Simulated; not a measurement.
ScGeO:
```
ScGeO
1.0
    3.34917     0.00000     0.00000
    0.00000     3.34917     0.00000
    0.00000     0.00000     7.52380
Sc Ge O
2 2 2
Direct
  0.00000   0.50000   0.66242
  0.50000   0.00000   0.33758
  0.00000   0.00000   0.00000
  0.50000   0.50000   0.00000
  0.50000   0.00000   0.60807
  0.00000   0.50000   0.39193
```

Relaxed with r²SCAN. Special points in fractions of this cell's reciprocal vectors: Γ (0.000, 0.000, 0.000); X (0.000, 0.500, 0.000); M (0.500, 0.500, 0.000); Z (0.000, 0.000, 0.500); R (0.000, 0.500, 0.500); A (0.500, 0.500, 0.500).

Problem. List the band energies nearest the Fermi level at these points for plane-wave PAW r²SCAN.

Solution. In eV from the Fermi level; about four levels below and three above (degenerate sets whole), none deeper than 8.9 eV; points with the same levels are listed once.

| k | below | above |
|---|---|---|
| Γ | -2.51 -1.80 -1.80 -1.09 | 0.21 1.23 2.12 |
| X | -4.60 -4.60 -1.21 -1.21 | 1.62 1.62 1.88 1.88 |
| M | -4.10 -4.10 -0.71 -0.71 | 1.88 1.88 2.86 2.86 |
| Z | -1.71 -1.71 -0.67 -0.60 | 1.78 2.23 2.28 2.28 |
| R | -4.55 -4.55 -1.86 -1.86 | 1.81 1.81 2.28 2.28 |
| A | -3.88 -3.88 -1.30 -1.30 | 2.42 2.42 2.57 2.57 |

Space group P4/nmm. The start of the workflow was typed in or built on a structure type; neither database checked (COD, Materials Project) lists it. Whether it is the stable phase at ambient conditions was not checked. Symmetry was held in the r²SCAN relaxation; whether a distortion lowers the energy is not shown. The run is not spin-polarised. Spin–orbit coupling is left out wherever it is not named.

Potentials: the earlier of the program's two PAW sets. The files were generated under PBE; for other functionals the program regenerates the frozen cores, and for LDA and PBEsol the local potential too.
